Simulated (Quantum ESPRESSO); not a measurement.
Field gradients of Tl$_{3}$VSe$_{4}$ from the PAW reconstruction of the field gradient on a scalar-relativistic PBE ground state (a modified build of Quantum ESPRESSO, JTH datasets), 20 Ha, k-mesh 4×4×4 through Γ:

```
CELL_PARAMETERS angstrom
     -3.91937     3.91937     3.91937
      3.91937    -3.91937     3.91937
      3.91937     3.91937    -3.91937
ATOMIC_POSITIONS crystal
  V  0.00000 0.00000 0.00000
  Tl 0.50000 0.50000 0.00000
  Tl 0.00000 0.50000 0.50000
  Tl 0.50000 0.00000 0.50000
  Se 0.66378 0.66378 0.66378
  Se 0.33622 0.00000 0.00000
  Se 0.00000 0.00000 0.33622
  Se 0.00000 0.33622 0.00000
```
The cell comes from the Materials Project (a computed structure). It is Tl3VSe4 in I-43m; whether this form has been observed was not checked. Stability against distortions was not tested. Forces on the atoms reach 0.13 eV/Å at this level. The run has no spin polarisation.

Vzz is the sum of three terms, each taken along its main axis: the smooth valence density, the ions (nucleus and frozen core) with the augmentation charges of all other spheres, and the all-electron minus smooth density in the atom's own sphere. The split hangs on the datasets.  Cores are frozen. Tl, Se had no test against all-electron runs. Spin–orbit coupling is left out, a limit on Tl.

```tsv
site	smooth valence density	ions and other spheres	own sphere	Vzz (a.u.)
Tl (atoms 2, 3, 4)	-0.097	0.092	___	___
Se (atoms 5, 6, 7, 8)	-0.203	0.187	___	___
```

### Question
Complete the blanks.

### Answer

- Tl (atoms 2, 3, 4), own sphere: -0.952
- Tl (atoms 2, 3, 4), Vzz (a.u.): -0.957
- Se (atoms 5, 6, 7, 8), own sphere: -0.585
- Se (atoms 5, 6, 7, 8), Vzz (a.u.): -0.602
